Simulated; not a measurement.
**Al$_{3}$Ga: distorted cells**

All numbers below come from DFT PBEsol, scalar-relativistic, plane waves, PAW.

Cutoff 420 eV; k points 10×10×10 on the computed 4-atom cell (Γ-centred); Gaussian smearing, width 0.10 eV; no spin polarisation.

Reference cell:

```
CELL_PARAMETERS angstrom
4.00279 0.00000 0.00000
0.00000 4.00279 0.00000
0.00000 0.00000 4.00279
ATOMIC_POSITIONS crystal
Al 0.50000 0.50000 0.00000
Al 0.00000 0.50000 0.50000
Al 0.50000 0.00000 0.50000
Ga 0.00000 0.00000 0.00000
```

Each variant moves atoms of this cell by the vectors given, if any (Å), and then applies a symmetric strain (tensor components, Cartesian axes). The reference cell isn't relaxed at this level. Energies are per atom at zero smearing, counted from the lowest variant. Pressure is positive in compression.

1. strain (xx yy zz yz xz xy, %) 3.53 3.53 3.53 0.00 0.00 0.00
2. strain (xx yy zz yz xz xy, %) 4.33 4.33 4.33 0.00 0.00 0.00
3. strain (xx yy zz yz xz xy, %) -3.09 -2.45 -3.81 -0.61 1.00 -0.49; moves: Al1 (-0.039, -0.121, 0.003); Al2 (0.048, -0.043, -0.048); Al3 (0.019, 0.063, 0.045); Ga4 (-0.028, 0.101, 0.000)
4. strain (xx yy zz yz xz xy, %) -5.98 -2.98 -2.98 -0.14 0.00 0.00; moves: Al1 (0.026, 0.000, 0.000); Al2 (-0.006, 0.000, 0.000); Al3 (0.026, 0.000, 0.000); Ga4 (-0.047, 0.000, 0.000)
5. strain (xx yy zz yz xz xy, %) 1.86 1.86 1.86 0.00 0.00 0.00
6. strain (xx yy zz yz xz xy, %) 3.23 3.23 4.73 0.00 0.00 0.00
7. strain (xx yy zz yz xz xy, %) 3.32 3.32 3.32 0.00 0.00 0.00
8. strain (xx yy zz yz xz xy, %) -5.36 -0.17 -1.55 -0.08 2.87 -2.20; moves: Al1 (-0.032, -0.009, 0.017); Al2 (-0.004, -0.015, -0.001); Al3 (-0.001, 0.020, -0.006); Ga4 (0.037, 0.004, -0.010)
9. strain (xx yy zz yz xz xy, %) 4.19 4.19 4.19 0.00 0.00 0.00

```tsv
result	ΔE (meV/atom)	P (GPa)	largest force (eV/Å)
A	52.1	9.60	0.41
B	30.9	-5.84	0.00
C	0.0	-2.22	0.00
D	22.6	-5.22	0.00
E	19.3	-4.95	0.00
F	16.0	-4.64	0.00
G	108.6	13.02	1.40
H	89.0	15.02	0.48
I	33.7	-6.02	0.00
```

(1) Which variant gave which result?

Answers

(1) A is 8, B is 9, C is 5, D is 6, E is 1, F is 7, G is 3, H is 4, I is 2. The pressure falls as the cell grows: from the smallest volume to the largest the variants are 4, 3, 8, 5, 7, 1, 6, 9, 2.

Run times: 9 timed runs behind this (PBEsol single point; inputs of 4 atoms) took 4.2 to 65 s of wall time each (median 4.5 s), on one thread (processor not recorded). The program was a development build.
